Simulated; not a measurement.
The calculation used DFT PBE, scalar-relativistic, plane waves, PAW. All cells share a 420 eV cutoff and Γ-centred k meshes spaced about 0.3 Å⁻¹ or finer (0.25 for metals, 2π included). No spin polarisation.

Energies over the elements count from the elements' standard structures at the same level, with no fitted energy shifts.

These are static total energies at zero pressure. Weakly bound directions are ill-defined at this level, which has no dispersion term (Sb2Se5 C2/m, Sb2Se3 Pnma). Spin–orbit coupling, which can matter for Sb, is left out. Kohn–Sham gaps at this level usually fall short of measured ones. The missing spin–orbit coupling can work the other way here. The reference form of Se is held partly by dispersion forces, which this level lacks.

The competitors are the elements and 2 reference phases of this chemical system (from databases or known types: Sb2Se3, SbSe), relaxed at the same level; other known phases may be missing.

Problem. Propose a crystal containing Sb and Se that lies within 0.1 eV/atom of the hull of database phases or under it, with a gap near 1.5 eV.

Solution. Sb₂Se₅, space group C2/m (No. 12), at -0.138 eV/atom against the elements, with a gap of 1.46 eV on its mesh. Sb is surrounded by 3 Se at 2.63–2.64 Å; Se on a site of symmetry m is surrounded by 1 Sb at 2.64 Å and 2 Se at 2.69 Å; around Se on a site of symmetry 2/m lie 4 Se at 2.69 Å; Se on a second site of symmetry m has 2 Sb at 2.63 Å.

```cif
data_structure
_symmetry_space_group_name_H-M 'C2/m'
_symmetry_Int_Tables_number 12
_cell_length_a 13.8751
_cell_length_b 3.7946
_cell_length_c 12.0909
_cell_angle_alpha 90.000
_cell_angle_beta 123.085
_cell_angle_gamma 90.000
_cell_volume 533.37
loop_
_atom_site_label
_atom_site_type_symbol
_atom_site_symmetry_multiplicity
_atom_site_Wyckoff_symbol
_atom_site_fract_x
_atom_site_fract_y
_atom_site_fract_z
_atom_site_occupancy
Sb1 Sb 4 i 0.17221 0.00000 0.79667 1
Se1 Se 4 i 0.16101 0.00000 0.57156 1
Se2 Se 2 d 0.00000 0.50000 0.50000 1
Se3 Se 4 i 0.67236 0.50000 0.08804 1
```

The lowest competing mixture:

| phase | space group | source | share of atoms | ΔE_f (eV/atom) |
| --- | --- | --- | --- | --- |
| Se | - | element | 0.2857 | 0.000 |
| Sb2Se3 | Pnma (No. 62) | Materials Project | 0.7143 | -0.263 |

The candidate lies 50 meV/atom above it. The candidate matches no cell in the subsets of the Crystallography Open Database and the Materials Project at hand. That margin is within the range where metastable phases are often made. Phonons aren't part of this comparison. Other answers may fit too; this one was computed.
